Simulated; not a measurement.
Input file for the program:

Input:
```yaml
crystal:
  lattice:
    - [-1.5378299754, 1.5378299754, 1.5378299754]
    - [1.5378299754, -1.5378299754, 1.5378299754]
    - [1.5378299754, 1.5378299754, -1.5378299754]
  atoms:
    - { symbol: Ir, position: [0.0, 0.0, 0.0] }
kpoints:
  mp_grid: { grid: [19, 19, 19] }
  band_path:
    path:
      - [[0.0, 0.0, 0.0], [0.5, -0.5, 0.5], [0.0, 0.0, 0.5], [0.0, 0.0, 0.0], [0.25, 0.25, 0.25], [0.5, -0.5, 0.5]]  # Γ-H-N-Γ-P-H
      - [[0.25, 0.25, 0.25], [0.0, 0.0, 0.5]]  # P-N
    npoints: 18
basis: { xc_grid: 2 }
hamiltonian:
  xc: pbesol
  pseudopotentials: { paw: { folder: ./paw }, kind: paw }
scf:
  n_extra_bands: 8
  convergence: { dr2_threshold: 0.0000000001 }
  occupations: { method: gaussian, width: 0.1 }
checkpoint: { write: metal.run }
output:
  forces: true
  stress: true
  eigenvalues: true
  cutoff_correction: 700 eV
  dos:
    e_range: [-15.0, 12.0]
    de: 0.05
    nscf_kmesh: { grid: [28, 28, 28] }
    projected: { site_lists: { cell: [Ir] } }
```

Output (shortened):

```
Pseudopotential: Ir, paw, valence charge 17
Functional definition: PBEsol
Crystal: 1 atoms, lattice volume = 14.547 Å³
Basis set: ecut = 420 eV, 321 PW (Γ), exchange–correlation on 36×36×36 points (8 copies of the dense FFT grid, shifted against one another)
Bands: 17, of which v1, the nominal top of the filled ones, is band 9 counted from 1 (8 counted from 0)
Symmetry: 48 space group operations
Space group: Im-3m (ITA 229), of the structure as read, at distance tolerance 2.4e-5 Å
k-points: 220 of 6859
SCF iter   1: F=—  HF=-11799.829113 eV  |F-HF|=—  |Δ(HF+E_count)|=         —  Δρ=3.69e-2  dr2=1.59e-1  ethr=3.10e-3  ⟨swp⟩=5.0  Hψ=18226  notcnv=0  defer=5
preconditioner: auto → none
SCF iter   2: F=—  HF=-11799.769676 eV  |F-HF|=—  |Δ(HF+E_count)|=   5.94e-2  Δρ=1.22e-2  dr2=4.51e-3  ethr=9.36e-4  ⟨swp⟩=2.5  Hψ=7054  notcnv=0  defer=679
SCF iter   3: F=—  HF=-11799.767742 eV  |F-HF|=—  |Δ(HF+E_count)|=   1.93e-3  Δρ=5.51e-3  dr2=9.61e-4  ethr=2.66e-5  ⟨swp⟩=1.2  Hψ=3399  notcnv=0  defer=679
SCF iter   4: F=—  HF=-11799.767257 eV  |F-HF|=—  |Δ(HF+E_count)|=   4.85e-4  Δρ=1.90e-4  dr2=1.90e-6  ethr=5.65e-6  ⟨swp⟩=1.0  Hψ=3061  notcnv=0  defer=679
SCF iter   5: F=—  HF=-11799.767261 eV  |F-HF|=—  |Δ(HF+E_count)|=   4.29e-6  Δρ=2.89e-5  dr2=9.84e-8  ethr=1.12e-8  ⟨swp⟩=2.1  Hψ=4771  notcnv=0  defer=679
SCF iter   6: F=-11799.767261 eV  HF=-11799.767261 eV  |F-HF|=3.82e-11  |Δ(HF+E_count)|=   3.34e-8  Δρ=1.48e-6  dr2=6.08e-11  ethr=1.00e-12  ⟨swp⟩=7.9  Hψ=19173  notcnv=0
SCF 1 converged in 6 iterations: F = -11799.767261 eV  dr2 = 6.08e-11
NSCF: frozen V_eff on 110 k-points
NSCF: frozen V_eff on 624 k-points
SCF converged after 6 iterations
Free energy (F): -11799.767261 eV
Harris-Foulkes:  -11799.767261 eV  (|F-HF|=3.82e-11)
Internal energy: -11799.751974 eV  (E = F + TS)
E sigma→0 (E₀):  -11799.759617 eV
Entropy (-TS):   -0.015287 eV (-15.287 meV/atom)
Estimated correction to a cutoff of 700 eV: -0.001647 eV
Fermi energy:    24.497972 eV
--- Per-component energies (eV) ---
  E_band       = -96.317940
  E_kinetic    = 540.984075
  E_local      = -1135.596936  (includes V_loc(G=0)·N_el)
  E_nonlocal   = 193.764325
  E_hartree    = 422.029561
  E_xc         = -228.828966
  E_vxc        = -256.095352  (∫ρ·V_xc dr)
  E_paw        = -9130.351619  (= ΣΔE_a)
  E_vpaw       = -283.433542  (= ΣTr[D̂ρ^β])
  E_aug_tail   = 0.000359  (compensation charges beyond the density's cutoff)
  E_ewald      = -2462.018120
  E_core_change = 0.265348  (= ΣΔE_core)
  E_smearing   = -0.015287  (= −TS)
  E_closure    =  0.000000  (closes the sum)
  Σ components = -11799.767261   (vs F -11799.767261, Δ=0.00e0)
  [band-id]    e_kinetic+e_local+e_nonlocal+2·e_hartree+e_vxc+e_vpaw+e_augmentation_tail = -96.317950   (vs E_band -96.317940, Δ=-9.26e-6)
--- Forces (eV/Å), atoms counted from 1 ---
  atom   1  Ir     0.00000000     0.00000000     0.00000000
  max |Σ_I F_I| component: 0.0 eV/Å
--- Stress (GPa, compression-positive) ---
       -0.000634       0.000000       0.000000
        0.000000      -0.000634       0.000000
        0.000000       0.000000      -0.000634
  P = ⅓ Tr σ = -0.0006 GPa (-0.006 kbar)
--- Band table (eV; the first three rows and the last of 220) ---
  k-point 0: bands = ["-67.9389", "-24.3672", "-24.3672", "-24.3672", "13.8608", "20.9069", "20.9069", "20.9069", "23.9705", "23.9705", "40.6756", "40.6756", "40.6756", "52.2107", "52.2107", "53.8683", "53.8683"]
  k-point 1: bands = ["-67.9371", "-24.3880", "-24.3742", "-24.3672", "13.9888", "20.8474", "20.9033", "21.0191", "23.8860", "23.9741", "40.7570", "40.8704", "40.8752", "50.6602", "51.4281", "53.6331", "54.0835"]
  k-point 2: bands = ["-67.9322", "-24.4478", "-24.3943", "-24.3671", "14.3616", "20.6792", "20.8818", "21.3515", "23.6836", "23.9871", "40.9409", "41.3355", "41.4606", "48.8570", "49.8374", "52.8414", "54.3999"]
  k-point 219: bands = ["-67.8259", "-24.9030", "-24.8997", "-24.8997", "17.4886", "17.5040", "25.9077", "25.9077", "26.0182", "31.9695", "32.5184", "32.5184", "39.4503", "45.4108", "45.4392", "49.6232", "61.9591"]
```

Cost: about 7 core-seconds (a rough figure) on shared cores.

The start of the workflow was typed in or built on a structure type; neither database checked (COD, Materials Project) lists it. It is not the phase usual at ambient conditions (space group No. 225). The cell was relaxed with PBEsol under the symmetry of its start. At this level the phase is mechanically unstable. The run is not spin-polarised. Scalar-relativistic: spin–orbit coupling is off unless named, which matters more the heavier the elements.

Potentials: the earlier of the program's two PAW sets. The files were generated under PBE; for other functionals the program regenerates the frozen cores, and for LDA and PBEsol the local potential too.

The program is a plane-wave DFT code.
